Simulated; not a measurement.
AgF (rock salt, Fm-3m), a = b = c = 5.023 Å, α = β = γ = 90.00°; the cell used has 2 atoms.

Relaxed with PBE.

Tabulate the valence density and the electron localisation function along the shortest Ag–F contact (2.51 Å), DFT-PBE with PAW potentials.



```tsv
distance from Ag (Å)	density (e/Å³)	ELF
0.25	16.87	0.77
0.38	12.81	0.69
0.50	8.68	0.62
0.63	5.17	0.56
0.75	2.67	0.48
0.88	1.22	0.37
1.00	0.58	0.24
1.13	0.33	0.12
1.26	0.23	0.07
1.38	0.22	0.08
1.51	0.28	0.20
1.63	0.47	0.49
1.76	0.86	0.72
1.88	1.71	0.80
2.01	3.54	0.81
2.13	6.56	0.75
2.26	10.12	0.64
```

The density is the valence pseudo-density with augmentation charge, so density and ELF within about 1 Å of a nucleus are not all-electron values.

The workflow started from a Materials Project entry (that database holds measured and hypothetical structures alike); the Crystallography Open Database files this formula in space group No. 225, but the cells were not matched. Whether it is the stable phase at ambient conditions was not checked. Symmetry was held in the PBE relaxation; phonons on a q-mesh show no instability. No spin polarisation was allowed.

Potentials: the later of the program's two PAW sets.
